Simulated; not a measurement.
A starting guess for MgO:

```
CELL_PARAMETERS angstrom
      2.57803     0.00000     0.00000
      0.00000     2.57803     0.00000
      0.00000     0.00000     2.57803
ATOMIC_POSITIONS crystal
  Mg 0.00000 0.00000 0.00000
  O  0.50000 0.50000 0.50000
```

Task: What pressure does the unnamed program at the PBEsol level (PAW) find here?

Result: 10.7 GPa.

Task: Cell and atoms are relaxed under the start's symmetry. What changes?

Result: The volume grows by 6.6 % and the energy changes by -18 meV/atom; space group Pm-3m. Structure at the end of this first relaxation, on a 9×9×9 k-mesh:
```
CELL_PARAMETERS angstrom
      2.63341     0.00000     0.00000
      0.00000     2.63341     0.00000
      0.00000     0.00000     2.63341
ATOMIC_POSITIONS crystal
  Mg 0.00000 0.00000 0.00000
  O  0.50000 0.50000 0.50000
```

This is a known high-pressure phase of the composition, computed here at zero pressure and temperature. The PBEsol relaxation kept the symmetry of its start; its stability against distortions is not shown here.

Potentials: the later of the program's two PAW sets.
